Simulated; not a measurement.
Input and command of a calculation (plane waves; scalar-relativistic PAW potentials unless the input names others):

```yaml
crystal:
  lattice:
    - [6.0677618986, 0.0, 0.0]
    - [0.0, -6.0677618986, 0.0]
    - [0.0, 0.0, -6.0677618986]
  atoms:
    - { symbol: Hg, position: [0.0062745016, 0.9937254984, 0.9937254984] }
    - { symbol: Hg, position: [0.4937254984, 0.5062745016, 0.9937254984] }
    - { symbol: Hg, position: [0.4937254984, 0.9937254984, 0.5062745016] }
    - { symbol: Hg, position: [0.0062745016, 0.5062745016, 0.5062745016] }
    - { symbol: Se, position: [0.25, 0.25, 0.25] }
    - { symbol: Se, position: [0.75, 0.75, 0.25] }
    - { symbol: Se, position: [0.75, 0.25, 0.75] }
    - { symbol: S, position: [0.25, 0.75, 0.75] }
basis:
  ecutwfc: 420
kpoints:
  mp_grid: { grid: [6, 6, 6] }
hamiltonian:
  xc: pbesol
scf:
  occupations: { method: gaussian, width: 0.1 }
  max_iter: 2
output:
  forces: true
  eigenvalues: true
  stress: true
```

```bash
dft run input.yaml --threads 1 --pin off --max-ram 2560MiB --backend cpu --events-out ev --progress --plain --runs-dir out
```

Abridged log:
```
Basis set: ecut = 420 eV, 4385 PW (Γ), exchange–correlation on 90×90×90 points (8 copies of the dense FFT grid, shifted against one another)
Bands: 81, of which v1, the nominal top of the filled ones, is band 67 counted from 1 (66 counted from 0)
Symmetry: 24 space group operations
k-points: 20 of 216 (time reversal used)
SCF iter   1: F=—  HF=-71831.155894 eV  |F-HF|=—  |Δ(HF+E_count)|=         —  Δρ=3.94e-3  dr2=5.72e-2  ethr=1.77e-3  ⟨swp⟩=6.4  Hψ=14911  notcnv=0
SCF iter   2: F=—  HF=-71831.141184 eV  |F-HF|=—  |Δ(HF+E_count)|=   1.47e-2  Δρ=1.65e-3  dr2=9.98e-3  ethr=4.27e-5  ⟨swp⟩=5.2  Hψ=9098  notcnv=0
```

Task: What should be changed?

Result: The fault is too few SCF iterations (scf.max_iter: not typed → 2, the first being the value of the sound run). Setting it back cures it. The log, from which this was withheld above, says: «Error: did not converge after 2 iterations: dr2 = 9.98e-3 (threshold 1.00e-7), under the density mixer `msr1`, which `scf.mixing.algorithm: auto` chose by the deck's other keys (type `scf.mixing.algorithm: msr1` to keep it); raise `scf.max_iter`, which need not help a stalled SCF, or adjust the mixing (`scf.mixing`) or, under a smearing, its width (`scf.occupations.width` …» The run stopped without converging. A reference run on usual settings, whose relaxation ended at this geometry, converged, and the end of its own relaxation has pressure 0.01 GPa, largest force 0.006 eV/Å, no gap on the mesh.

Time: 28 s on 1 thread of AMD EPYC 7R43 64-Core Processor (Zen 3), on a shared host, peak memory 0.61 GiB.